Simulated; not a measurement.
The cell whose phonons are given is a generated cell of Nb2C: the first start was made by placing the elements on the sites of a structure type, and the end was not matched to a known phase here, so it may be hypothetical.

Phonons of a relaxed structure of Nb2C by density-functional perturbation theory (low response-accuracy setting, no LO–TO term) at the zone centre. Level of theory: PBE (plane waves to 420 eV, PAW, scalar-relativistic). Γ-centred k-mesh 8×8×12, Fermi–Dirac smearing 0.05 eV. The values are rounded to 5 cm⁻¹; in metals and narrow-gap cells they move by 10 % and more with mesh and smearing.

```yaml
crystal:
  lattice:
    - [6.50846, 0.00000, 0.00000]
    - [-3.25423, 5.63649, 0.00000]
    - [0.00000, 0.00000, 3.22993]
  atoms:
    - { symbol: Nb, position: [0.25379, 0.00000, 0.00000] }
    - { symbol: Nb, position: [0.00000, 0.25379, 0.00000] }
    - { symbol: Nb, position: [0.74621, 0.74621, 0.00000] }
    - { symbol: Nb, position: [0.58225, 0.00000, 0.50000] }
    - { symbol: Nb, position: [0.00000, 0.58225, 0.50000] }
    - { symbol: Nb, position: [0.41775, 0.41775, 0.50000] }
    - { symbol: C, position: [0.00000, 0.00000, 0.50000] }
    - { symbol: C, position: [0.33333, 0.66667, 0.00000] }
    - { symbol: C, position: [0.66667, 0.33333, 0.00000] }
```

Space group P-62m (No. 189), AFLOW prototype A2B_hP9_189_fg_bc (C22, as in Fe2P).

Question: Are there soft modes? Where, and how strong?

Answer: It is dynamically unstable: imaginary modes at Γ (160i cm⁻¹).

Question: Give the phonon wavenumbers.

Answer: 
```
q                                                                                           wavenumbers (cm⁻¹; i marks imaginary)
-  ------------------------------------------------------------------------------------------------------------------------------
Γ  160i (×2), 0 (×3), 25, 110 (×2), 165 (×2), 185, 195, 205 (×2), 215, 225 (×2), 260, 270 (×2), 290, 305, 345 (×2), 380 (×2), 490
```

Question: The atoms are displaced along the most unstable mode at Γ (one member of a degenerate set) (largest move 0.15 Å) and cell and atoms are relaxed. What results?

Answer: The pattern moves Nb by 0.93, C by 1.00 (largest amplitude of each element, relative to the largest of all) and lowers the symmetry to Pm (No. 6) in a cell of 9 atoms. On relaxation it does not go back: it reaches Pm (No. 6), 0.21 eV/atom below the parent; volume +3.5 %.

The relaxed cell, which may be hypothetical too, has the monoclinic space group Pm (No. 6), Pearson symbol mP9. Conventional cell: a = 6.0348 Å, b = 3.1733 Å, c = 6.6209 Å, α = 90.00°, β = 104.67°, γ = 90.00°. Nb1 on 1a is coordinated by 1 C at 2.175 Å and 2 C at 2.439 Å and 1 Nb at 2.746 Å and 8 Nb at 2.913–3.228 Å. Nb2 on 1a is coordinated by 4 C at 2.390–2.451 Å and 7 Nb at 2.695–2.908 Å and 3 Nb at 3.131–3.173 Å. Nb3 on 1a sees 2 C at 2.273 Å and 1 C at 2.530 Å and 1 C at 2.705 Å and 11 Nb at 2.833–3.228 Å. Nb4 on 1b sees 3 C at 2.348–2.445 Å and 10 Nb at 2.695–3.173 Å. Nb5 on 1b has 5 C at 2.296–2.419 Å and 6 Nb at 2.833–2.913 Å and 5 Nb at 3.060–3.220 Å. Nb6 on 1b has 2 C at 2.218 Å and 2 C at 2.475 Å and 9 Nb at 2.801–3.220 Å. C1 on 1b sees 2 Nb at 2.273 Å and 6 Nb at 2.419–2.445 Å. C2 on 1a sees 6 Nb at 2.175–2.390 Å and 1 Nb at 2.705 Å. 1 further independent sites are not listed. (Neighbours: up to the widest gap in distance over summed covalent radii, below 1.35, at either atom; cation-cation and far metal-metal contacts left out.)

The runs were made without spin polarisation.
